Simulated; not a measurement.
Te₂Au in space group P-3m1 (No. 164; Au on 1a, Te on 2d), the unnamed program at the PBE level (PAW), all energies at zero smearing, with the estimated change up to a 700 eV cutoff added, with one set of potentials and settings (totals compare only within such a set). Cell of 3 atoms (1 Au, 2 Te): -27109.459 eV.

```json
[
 {"element": "Au", "reference phase": "Fm-3m, 1 atoms in the cell", "E (eV/atom)": "-13149.3277"},
 {"element": "Te", "reference phase": "P3_221, 3 atoms in the cell", "E (eV/atom)": "-6979.9590"}
]
```

Formation energy per atom, worked out: (-27109.459 − 1×(-13149.3277) − 2×(-6979.9590))/3 = -0.071 eV/atom (-7 kJ per mol of atoms), at 0 K, without zero-point energy or fitted corrections.

The workflow started from an entry of the Crystallography Open Database (COD); the relaxed space group is not among those it files for this formula. COD files the formula under space group No. 7, 12, 28, so this cell is another polymorph or a model. Whether it is the stable phase at ambient conditions was not checked. Symmetry was held in the PBE relaxation; whether a distortion lowers the energy is not shown. The references are the lowest solids computed at this level, not always the standard phases. Spin–orbit coupling is left out wherever it is not named.

Potentials: the later of the program's two PAW sets.
